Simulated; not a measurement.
HoTe₃ and its competing phases

Theory: DFT PBE, scalar-relativistic, plane waves, PAW, and for the lanthanide a 4f-in-core norm-conserving potential. Settings: cutoff 690 eV, Γ-centred meshes spaced at most about 0.3 Å⁻¹, and about 0.25 Å⁻¹ or finer for metals (2π included), Gaussian smearing. No spin polarisation.

Energies over the elements count from the elements' standard structures at the same level, with no fitted energy shifts.

These are static total energies at zero pressure. No dispersion correction is applied, so the spacing and binding between layers, chains or molecules are poorly described (Cmcm), and this can change margins and order among such cells. These runs have no spin–orbit coupling, which can matter for Te. In Pm-3m an odd number of valence electrons (the lanthanide is held trivalent, its 4f shell in the core) allows no gap without spin; another valence of the lanthanide, a larger cell or a magnetic state could open one. The reference form of Te is held partly by dispersion forces, which this level lacks.

The competitors are the elements and 3 reference phases of this chemical system (from databases or known types: Ho2Te3, HoTe, HoTe3), relaxed at the same level; other known phases may be missing.

The candidate was reached from: YPb3 type (Pm-3m).

Space group Pm-3m (No. 221). a = 4.858 Å, b = 4.858 Å, c = 4.858 Å, α = 90.00°, β = 90.00°, γ = 90.00°
| atom | site | symmetry | x | y | z |
| --- | --- | --- | --- | --- | --- |
| Ho | 1a | m-3m | 0.0000 | 0.0000 | 0.0000 |
| Te | 3c | 4/mm.m | 0.5000 | 0.5000 | 0.0000 |

Task: Is it stable, and against what?

Result: Not the lowest form: another structure of the same formula lies lower. Its formation energy is -0.340 eV/atom. The lowest competing phase at this composition is this:

```json
{"phase": "HoTe3", "space group": "Cmcm (No. 63)", "source": "COD", "share of atoms": "1.0000", "ΔE_f (eV/atom)": "-0.903"}
```

The candidate lies 0.56 eV/atom above this phase. The candidate matches no cell in the subsets of the Crystallography Open Database and the Materials Project at hand. The margin is far too high for a likely synthesis. It has the Cu3Au (L1_2) type.

The lanthanide is trivalent by construction, without f bands, f moments or other valences. The reference runs of the other elements, and any phases without the lanthanide, used 420 eV, which shifts energies against them by under 10 meV/atom. The lanthanide's reference is the lowest of its hcp, dhcp and fcc cells.
